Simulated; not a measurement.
A run. Input:

Input:
```yaml
crystal:
  lattice:
    - [3.9912395426, 0.0, 0.0]
    - [0.0, 3.9912395426, 0.0]
    - [0.0, 0.0, 3.9912395426]
  atoms:
    - { symbol: Tl, position: [0.0, 0.0, 0.0] }
    - { symbol: Br, position: [0.5, 0.5, 0.5] }
kpoints:
  mp_grid: { grid: [7, 7, 7] }
hamiltonian:
  xc: r2scan
  dispersion: d4
  pseudopotentials: { kind: paw }
scf:
  occupations: { method: fixed }
checkpoint: { read: static.run }
output: { bader: true, populations: true }
```

Output (shortened):

```
Pseudopotentials: kind: paw
Pseudopotential: Tl, paw, valence charge 13
Pseudopotential: Br, paw, valence charge 7
Functional definition: r2SCAN
Crystal: 2 atoms, lattice volume = 63.580 Å³
Basis set: ecut = 500 eV, 1575 PW (Γ), exchange–correlation on 120×120×120 points (64 copies of the dense FFT grid, shifted against one another)
Bands: 14, of which v1, the nominal top of the filled ones, is band 10 counted from 1 (9 counted from 0)
Symmetry: 48 space group operations
Space group: Pm-3m (ITA 221), of the structure as read, at distance tolerance 4.0e-5 Å
k-points: 20 of 343
PAW frozen core: Tl, regenerated for the run's functional
PAW frozen core: Br, regenerated for the run's functional
Initial density: read from a saved state, or passed on in memory by an earlier SCF of this step, an earlier step, the calling program or the single point that …
Stability of the state it starts from, as read at its close in the unpolarized treatment …
Initial wavefunctions: pseudopotential atomic-orbital guess
Eigensolver: davidson
Functional: x = r2scan, c = r2scan; τ floored in thin density (d = 2e-4 eV/Å³)
iter 1 solved again at ethr=5.09e-7 eV; its pass at ethr=3.10e-3 eV (dr2=1.02e-4 eV) is discarded
SCF iter   1: F=—  HF=-14253.611723 eV  |F-HF|=—  |Δ(HF+E_count)|=         —  Δρ=7.60e-7  dr2=1.77e-10  dr2_τ=1.26e-10  ethr=5.09e-7  ⟨swp⟩=3.0  Hψ=2228  notcnv=0  defer=36
all-band conjugate gradients solve this SCF's bands
preconditioner: auto → Resta (q_TF=auto, 2.250 Å⁻¹)
SCF iter   2: F=—  HF=-14253.611726 eV  |F-HF|=—  |Δ(HF+E_count)|=   2.75e-6  Δρ=3.86e-7  dr2=3.98e-11  dr2_τ=1.42e-10  ethr=1.00e-12  ⟨swp⟩=9.0  Hψ=1663  notcnv=0
SCF iter   3: F=-14253.611726 eV  HF=-14253.611726 eV  |F-HF|=3.64e-12  |Δ(HF+E_count)|=  5.46e-12  Δρ=2.50e-7  dr2=1.73e-11  dr2_τ=1.19e-11  ethr=1.00e-12  ⟨swp⟩=1.0  Hψ=640  notcnv=0
SCF 1 converged in 3 iterations: F = -14253.611726 eV  dr2 = 1.73e-11
SCF converged after 3 iterations
Free energy (F): -14253.611726 eV
Harris-Foulkes:  -14253.611726 eV  (|F-HF|=3.64e-12)
Internal energy: -14253.611726 eV  (E = F + TS)
E sigma→0 (E₀):  -14253.611726 eV
Fermi energy:    4.593566 eV
--- Per-component energies (eV) ---
  E_band       = -54.424765
  E_kinetic    = 466.106982
  E_local      = -1231.154336  (includes V_loc(G=0)·N_el)
  E_nonlocal   = 388.048515
  E_hartree    = 431.423952
  E_xc         = -470.215492
  E_vxc        = -271.941841  (∫ρ·V_xc dr)
  E_paw        = -12459.421050  (= ΣΔE_a)
  E_vpaw       = -286.151915  (= ΣTr[D̂ρ^β])
  E_aug_tail   = 0.000017  (compensation charges beyond the density's cutoff)
  E_vtau       = 17.819906  (kinetic-family band-sum trace: ∫τ·v_τ [+ j·A + Jᵃ·Aᵃ] dr)
  E_ewald      = -1379.056167
  E_disp       = -0.225715  (pairwise vdW)
  E_core_change = 0.881567  (= ΣΔE_core)
  E_smearing   =  0.000000  (= −TS)
  E_closure    = 0.000000  (closes the sum)
  Σ components = -14253.611726   (vs F -14253.611726, Δ=0.00e0)
  [band-id]    e_kinetic+e_local+e_nonlocal+2·e_hartree+e_vxc+e_vpaw+e_augmentation_tail+e_vtau = -54.424768   (vs E_band -54.424765, Δ=-2.79e-6)
--- Band table (eV; the first three rows and the last of 20) ---
  k-point 0: bands = ["-9.4394", "-5.7407", "-5.7407", "-5.5636", "-5.5636", "-5.5636", "0.1729", "3.4093", "3.4093", "3.4093", "12.2978", "12.2978", "12.4377", "12.4377"]
  k-point 1: bands = ["-9.3971", "-5.7389", "-5.7164", "-5.5746", "-5.5746", "-5.5626", "-0.0208", "3.4929", "3.4929", "3.5464", "10.7213", "12.1538", "12.1538", "12.4290"]
  k-point 2: bands = ["-9.2984", "-5.7349", "-5.6630", "-5.5990", "-5.5990", "-5.5604", "-0.4369", "3.6920", "3.6920", "3.9797", "8.7798", "11.5279", "11.5279", "12.7976"]
  k-point 19: bands = ["-8.9256", "-5.6836", "-5.6836", "-5.6630", "-5.5286", "-5.5286", "1.7238", "2.7410", "2.7573", "2.7573", "7.5204", "7.5204", "8.0256", "17.4033"]
  band table: 14 of 14 bands, residual norms ≤ 1.0e-3 eV
--- Löwdin populations: 2 sites ---
  site symbol       q [e]
     0     Tl     12.7425
     1     Br      7.2306
  spilling = 0.001343 (of n_electrons = 20.000000)
--- Bader charges: 2 sites ---
  site symbol  charge [e]  shift [e]
     0     Tl      0.6842     0.0000
     1     Br     -0.6842     0.0000
  shift: an alarm, by how much a part of what the PAW files miss would move the charge. Where it is large, compare
  with a run on PAW files of another source; a small one proves nothing
  estimated error of the sums over rays = 1.3e-4 e
```

Cost: very roughly 11 core-seconds on shared cores.

The cell was relaxed with r²SCAN+D4 under the symmetry of its start; phonons on a q-mesh show no instability. Spin–orbit coupling is left out wherever it is not named.

Potentials: the later of the program's two PAW sets.

The program is a plane-wave DFT code.
